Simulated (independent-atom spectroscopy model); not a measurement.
Simulated characterisation of CdHClO

Density 4.596 g/cm³ (from a cell in the Crystallography Open Database); formula mass 165 g/mol; mass fractions Cd 68.2 %, H 0.6 %, Cl 21.5 %, O 9.7 %.

**X-ray fluorescence.** Calculated with the Sherman equation for a thick sample under monochromatic light: primary fluorescence only, ideal detector. Only a fixed set of main lines is modelled (Kα, Kβ; from Sc Lℓ, Lη, Lα, Lβ1-4,6,15, Lγ1-3; from Gd Mα and Mβ, which are rough), and Siegbahn partners within 80 eV are merged at their weighted mean. Lines under 1 keV or 0.3 % are left out.

Conditions: 20.216 keV photons, incidence 60°, take-off 40° from the surface.

| energy (keV) | assignment | relative intensity | depth (μm) |
| --- | --- | --- | --- |
| 2.622 | Cl Kα1,2 | 45.5 | 2.3 |
| 2.767 | Cd Lℓ | 4.6 | 2.6 |
| 2.816 | Cl Kβ1,3 | 4.4 | 2.8 |
| 2.957 | Cd Lη | 1.0 | 1.9 |
| 3.133 | Cd Lα1,2 | 100.0 | 2.2 |
| 3.317 | Cd Lβ1 | 44.5 | 2.5 |
| 3.389 | Cd Lβ3,4 | 27.7 | 2.6 |
| 3.430 | Cd Lβ6 | 0.90 | 2.7 |
| 3.528 | Cd Lβ2,15 | 13.5 | 2.9 |
| 3.718 | Cd Lγ1 | 2.9 | 1.5 |
| 3.951 | Cd Lγ2,3 | 2.8 | 1.4 |

The depth is the 1/e sampling depth of each line in this geometry.

**Electron-excited X-ray lines.** Calculated thin-foil intensities (RBEB ionisation, xraylib yields and rates) for an ideal detector. Only a fixed set of main lines is modelled (Kα, Kβ; from Sc Lℓ, Lη, Lα, Lβ1-4,6,15, Lγ1-3; from Gd Mα and Mβ, which are rough), and Siegbahn partners within 80 eV are merged at their weighted mean. Lines under 0.5 % are left out.

Conditions: 120 keV beam, spectrum up to 40 keV.

```csv
energy (keV),assignment,relative intensity
0.525,"O Kα1,2",52.8
2.622,"Cl Kα1,2",94.8
2.767,Cd Lℓ,3.7
2.816,"Cl Kβ1,3",7.7
2.957,Cd Lη,1.1
3.133,"Cd Lα1,2",100.0
3.317,Cd Lβ1,38.6
3.389,"Cd Lβ3,4",9.7
3.430,Cd Lβ6,0.72
3.528,"Cd Lβ2,15",10.1
3.718,Cd Lγ1,4.0
3.951,"Cd Lγ2,3",1.8
22.984,Cd Kα2,8.9
23.174,Cd Kα1,16.7
26.083,"Cd Kβ1,3",4.6
26.644,Cd Kβ2,0.82
```

**Photoelectron survey.** Peak areas are calculated for a homogeneous solid (computed cross sections, dipole angular factors, TPP-2M paths, tabulated binding energies of the elements, no chemical shifts). The TPP-2M gap parameter is set to 0, which shortens the paths if the solid is an insulator. Listed are full shells bound by more than 14 eV, with kinetic energy above 150 eV and area above 1 % of the strongest (a doublet is listed only if both partners pass the cuts on binding and kinetic energy, and then whole if its stronger partner passes 1 %); Auger lines and the 2s levels of N, O and F are left out, and shallow levels are bands in real solids.

Conditions: photon energy 1486.7 eV, 90° between source and analyser.

| binding energy (eV) | assignment | relative intensity |
| --- | --- | --- |
| 18.0 | Cl 3s | 2.3 |
| 63.9 | Cd 4p | 25.7 |
| 109.8 | Cd 4s | 8.1 |
| 200.0 | Cl 2p3/2 | 14.5 |
| 202.0 | Cl 2p1/2 | 7.4 |
| 270.0 | Cl 2s | 18.2 |
| 405.2 | Cd 3d5/2 | 100.0 |
| 411.9 | Cd 3d3/2 | 68.9 |
| 532.0 | O 1s | 25.9 |
| 618.4 | Cd 3p3/2 | 66.5 |
| 652.6 | Cd 3p1/2 | 31.8 |
| 772.0 | Cd 3s | 22.4 |

**Photon attenuation.** Mixture-rule values, computed from tabulated elemental coefficients (Elam et al. 2002): photoabsorption, coherent and incoherent scattering.

| hν (keV) | μ/ρ (cm²/g) | half-value layer (mm) | photo (%) | coherent (%) | incoherent (%) |
| --- | --- | --- | --- | --- | --- |
| 5 | 612.5 | 0.00246 | 99.4 | 0.6 | 0.0 |
| 8.048 | 175.1 | 0.00861 | 98.6 | 1.4 | 0.0 |
| 11.5 | 66.79 | 0.0226 | 97.3 | 2.5 | 0.1 |
| 12 | 59.49 | 0.0253 | 97.1 | 2.7 | 0.1 |
| 40 | 12.39 | 0.122 | 96.4 | 2.6 | 1.0 |
| 80 | 1.952 | 0.773 | 88.4 | 5.2 | 6.4 |
| 128 | 0.6068 | 2.49 | 73.3 | 7.3 | 19.4 |
| 150 | 0.4280 | 3.52 | 65.6 | 7.8 | 26.7 |
| 200 | 0.2479 | 6.08 | 49.3 | 7.9 | 42.8 |
| 511 | 0.08943 | 16.9 | 10.5 | 3.6 | 85.9 |
